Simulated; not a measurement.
**What DFT gives for NaCF$_{2}$**

```yaml
crystal:
  lattice:
    - [3.63487, 0.00000, 0.00000]
    - [0.00000, 5.48717, 0.00000]
    - [-0.58759, 0.00000, 10.86396]
  atoms:
    - { symbol: Na, position: [0.30441, 0.05860, 0.35424] }
    - { symbol: Na, position: [0.69559, 0.55860, 0.14576] }
    - { symbol: Na, position: [0.69559, 0.94140, 0.64576] }
    - { symbol: Na, position: [0.30441, 0.44140, 0.85424] }
    - { symbol: C, position: [0.11500, 0.04030, 0.06361] }
    - { symbol: C, position: [0.88500, 0.54030, 0.43639] }
    - { symbol: C, position: [0.88500, 0.95970, 0.93639] }
    - { symbol: C, position: [0.11500, 0.45970, 0.56361] }
    - { symbol: F, position: [0.15950, 0.88059, 0.15156] }
    - { symbol: F, position: [0.84050, 0.38059, 0.34844] }
    - { symbol: F, position: [0.84050, 0.11941, 0.84844] }
    - { symbol: F, position: [0.15950, 0.61941, 0.65156] }
    - { symbol: F, position: [0.22900, 0.26611, 0.06872] }
    - { symbol: F, position: [0.77100, 0.76611, 0.43128] }
    - { symbol: F, position: [0.77100, 0.73389, 0.93128] }
    - { symbol: F, position: [0.22900, 0.23389, 0.56872] }
```

Method: r2SCAN, no spin polarisation; PAW, plane waves to 500 eV, 7×5×3 Γ-centred mesh, fermi-dirac occupations (width 0.1479 eV), atoms fixed.

- Stress: The pressure is 7.9 GPa (compression positive), so with the atoms held at these fractions the cell would first expand; the forces are large, so a full relaxation may end otherwise. The principal stresses 0.2, 6.3, 17.1 GPa differ, so its shape would change too.
- Electronic structure: It is a metal, with about 7 states/eV a cell as the mean within 0.25 eV of the Fermi level, mostly C p (56 %), Na s (22 %) and F p (12 %).
- Forces: The largest is on C7 (and as large on other atoms): 10.33 eV/Å, components (4.60, 2.38, 8.94). It makes 121° with the line to a nearest neighbour, F11 at 1.30 Å.
- Formation energy: -0.34 eV an atom against the elements' usual phases (free molecules for gases, crystals otherwise, with no correction for O₂ or N₂), so it is bound against them; other compounds may still compete. Relaxing would lower it.

Origin: a known structure type with other elements, at an estimated volume, so it need not be a known compound. Caveats: many states at the Fermi level without spin polarisation, so a magnetic state may lie lower; atoms or cell far from equilibrium.

Time and hardware: the run behind this (16 atoms in its input) took 2.9 min of wall time on one thread (processor not recorded). The program was a development build.
